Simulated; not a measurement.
BiB (wurtzite, P6_3mc) under volume change, DFT-HSE06 with PAW potentials, shape and atoms relaxed at each volume.

| V (Å³/atom) | E − E(relaxed) (meV/atom) | P (GPa) | gap on the k-mesh (eV) |
|---|---|---|---|
| 18.374 | … | … | … |
| 18.980 | 21.9 | 6.11 | 0.90 |
| 19.586 | 5.2 | 2.80 | 0.76 |
| 20.191 | 0.0 | 0.00 | 0.65 |
| 20.797 | … | … | … |
| 21.403 | 17.5 | -4.39 | 0.43 |
| 22.009 | 37.4 | -6.09 | 0.33 |

**Question.** Complete the blanks.

**Answer.** 
- 20.797, E − E(relaxed) (meV/atom): 4.6
- 20.797, P (GPa): -2.38
- 20.797, gap on the k-mesh (eV): 0.53
- 18.374, E − E(relaxed) (meV/atom): 52.1
- 18.374, P (GPa): 10.01
- 18.374, gap on the k-mesh (eV): 1.04

**Question.** What does a third-order Birch–Murnaghan fit give for V₀, B₀ and B′?

**Answer.** V₀ = 20.19 Å³/atom, B₀ = 85.8 GPa, B′ = 4.5.

**Question.** How does the gap respond to pressure near equilibrium?

**Answer.** dE_g/d ln V ≈ -3.9 eV, so dE_g/dP = −(dE_g/d ln V)/B₀ ≈ 45 meV/GPa (for the gap sampled on this mesh).

The cell is a constructed one: a structure type filled with these elements; neither database checked (COD, Materials Project) lists it. Its standing as an ambient phase is unchecked. The HSE06 relaxation kept the symmetry of its start; whether a distortion lowers the energy is not shown. Scalar-relativistic: spin–orbit coupling is off unless named, which matters more the heavier the elements.

Potentials: the later of the program's two PAW sets.
